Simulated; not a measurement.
For a tunnel junction or a leaky gate film, the slowest evanescent state at the electrodes' Fermi level sets the resistance.

The yardstick is sapphire. The Fermi level is put at mid-gap. Of the planes computed for each crystal, the one with the slowest decay is listed. Wanted: the thickness for 4 decades of attenuation, and how many decades a 1.5 nm film gains over the reference.

Levels of theory (unnamed code with an older set of its potentials): plane, in the cell as filed, gap, decay constant k, slowest state: r²SCAN, complex band structure, on cells taken as filed or relaxed beforehand.

Not checked to be the ambient phase: CsPH2O4 (P2₁/m, mP16); ZnWO4 (P2/c, mP12); RbAlF4 (P4/mmm, tP6); SiC2N4 (Pn-3m, cP14); Mg2FeH6 (Fm-3m, cF36); K2WO4 (C2/m, mS28); Au2S (Pn-3m, cP6). In real P2₁/m CsH2PO4 half of the hydrogens are disordered over two sites in their O–H–O bonds, which an ordered cell of this symmetry can't show. Run without spin polarisation: Mg2FeH6 (Fm-3m, cF36). Cells under pressure at the level used (negative: too large): CsPH2O4 (P2₁/m, mP16) −2 GPa, ZnWO4 (P2/c, mP12) −3 GPa, SiC2N4 (Pn-3m, cP14) −3 GPa, InNbO4 −4 GPa, sapphire −7 GPa. Spin–orbit coupling is left out unless named; no shift is given for CsPH2O4 (P2₁/m, mP16), ZnWO4 (P2/c, mP12), RbAlF4 (P4/mmm, tP6), InNbO4, K2WO4 (C2/m, mS28), Au2S (Pn-3m, cP6).

```csv
crystal,"plane, in the cell as filed",gap on the mesh (eV),k at mid-gap (1/Å),planes computed,slowest state
"CsPH2O4 (P2₁/m, mP16)",(001),5.91,0.485,1,at Γ
"ZnWO4 (P2/c, mP12)",(100),3.25,0.384,4,off Γ
"RbAlF4 (P4/mmm, tP6)",(111),8.09,0.541,4,at Γ
"SiC2N4 (Pn-3m, cP14)",(001),4.75,0.461,1,off Γ
"Mg2FeH6 (Fm-3m, cF36)",(110),2.48,0.400,3,off Γ
InNbO4 (P2/c),(100),3.67,0.359,4,at Γ
"K2WO4 (C2/m, mS28)",(001),5.21,0.503,1,at Γ
"sapphire (α-Al2O3), reference",(100),6.76,0.394,1,at Γ
"Au2S (Pn-3m, cP6)",(001),2.43,0.156,2,at Γ
```

The figures follow from the printed values by these rules: decades per nm = 2k × 10 Å/ln 10 = 8.686 k; thickness = 4/(decades per nm); extra decades of a 1.5 nm film = 1.5 × (row − reference).

Question: Work out decades per nm, thickness and decades beyond the reference for InNbO4.

Answer: 
- decades per nm: 8.686 × 0.359 = 3.118
- thickness: 4/3.118 = 1.28 nm
- decades beyond the reference: 1.5 × (3.118 − 3.422) = −0.5

Question: Rank all rows by decades per nm, highest first.

Answer: The same steps for every row:

```csv
crystal,decades per nm,thickness (nm),decades beyond the reference
"CsPH2O4 (P2₁/m, mP16)",4.213,0.95,1.2
"ZnWO4 (P2/c, mP12)",3.335,1.20,−0.1
"RbAlF4 (P4/mmm, tP6)",4.699,0.85,1.9
"SiC2N4 (Pn-3m, cP14)",4.004,1.00,0.9
"Mg2FeH6 (Fm-3m, cF36)",3.474,1.15,0.1
InNbO4 (P2/c),3.118,1.28,−0.5
"K2WO4 (C2/m, mS28)",4.369,0.92,1.4
"sapphire (α-Al2O3), reference",3.422,1.17,0.0
"Au2S (Pn-3m, cP6)",1.355,2.95,−3.1
```

By decades per nm (highest first): RbAlF4 (P4/mmm, tP6) (4.699 ± 0.28) ≈ K2WO4 (C2/m, mS28) (4.369 ± 0.26) ≈ CsPH2O4 (P2₁/m, mP16) (4.213 ± 0.25) ≈ SiC2N4 (Pn-3m, cP14) (4.004 ± 0.24), Mg2FeH6 (Fm-3m, cF36) (3.474 ± 0.21) ≈ sapphire (3.422 ± 0.21) ≈ ZnWO4 (P2/c, mP12) (3.335 ± 0.20) ≈ InNbO4 (3.118 ± 0.19), Au2S (Pn-3m, cP6) (1.355 ± 0.081). The ± follows from allowances picked for this note (decay constant k 6 %), carried to first order and added in quadrature; ≈ joins neighbours closer than their two ± added in quadrature. 4 of the 8 others clearly beat the reference on this figure.

Question: How does decay constant k vary with gap across these crystals?

Answer: Decay constant k rises with gap in these rows (rank correlation 0.72 over 9 rows). The usual reason: in a two-band picture k at mid-gap grows as the square root of gap times mass.

The gaps are the functional's own, as a rule smaller than measured ones, and k shrinks with them; planes not computed could decay more slowly; interface matching and symmetry filtering by the electrodes are not included. Where several phases of a formula are at hand, those over 0.1 eV/atom above the lowest were not drawn (by r²SCAN where it compared them, else by the largest value; a layered or molecular lowest phase counts only with a dispersion term); other phases could lie lower still. Crystals of Pb, Bi, Tl or Hg, those whose gap spin–orbit coupling moves by over 0.3 eV, and those of Te, I or Sb with no such test at hand were not drawn. The rows are a sample and no shortlist: familiar crystals first, some related and some not, whatever their agreement with measurement; tables with many equal figures were not kept. Limits of the draw: gap over 1 eV, no van der Waals layered crystals (RbAlF4 has AlF4 layers, but held together by Rb ions), primitive or conventional cells alone; no unfamiliar magnets, and cubic perovskites only if shown or known to be stable. As a rule kept out of such tables: 4f compounds, open-shell compounds run without a Hubbard term, cells found unstable in the tests at hand, cells close to a higher symmetry, and runs set to a pressure or over 12 % in volume from the crystal's fullest run.
